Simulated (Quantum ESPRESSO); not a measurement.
```
NaF6Sb
1.0
    0.00000     4.13460     4.13460
    4.13460     0.00000     4.13460
    4.13460     4.13460     0.00000
Na Sb F
1 1 6
Cartesian
  4.13460   4.13460   4.13460
  0.00000   0.00000   0.00000
  4.13460   4.13460   6.37788
  4.13460   4.13460   1.89133
  6.37788   4.13460   4.13460
  1.89133   4.13460   4.13460
  4.13460   6.37788   4.13460
  4.13460   1.89133   4.13460
```
Geometry: a computed entry of the Materials Project; it was not checked against measured cells. It is NaSbF6 in Fm-3m; whether this form has been observed was not checked. Stability against distortions was not tested. Forces on the atoms reach 0.29 eV/Å at this level.

A lattice sum over point charges, one formal value an element (Na +1, Sb +5, F -1), with no Sternheimer factor, costs far less than a self-consistent run. Taken along the main axis of each site's self-consistent tensor, it gives:

```
site                        V along that axis, point charges (a.u.)
--------------------------  ---------------------------------------
F (atoms 3, 4, 5, 6, 7, 8)                                    0.215
```

Task: How do the values of the PAW reconstruction of the field gradient on a scalar-relativistic PBE ground state (a modified build of Quantum ESPRESSO, JTH datasets) compare?

Result: 
```csv
site,"Vzz, PAW (a.u.)",PAW over point charges
F,1.673,7.8
```
  Cores are frozen. Against all-electron runs on small test molecules, this scheme's |Vzz| missed by −6 to +4 % (−29 % in KF) on F.
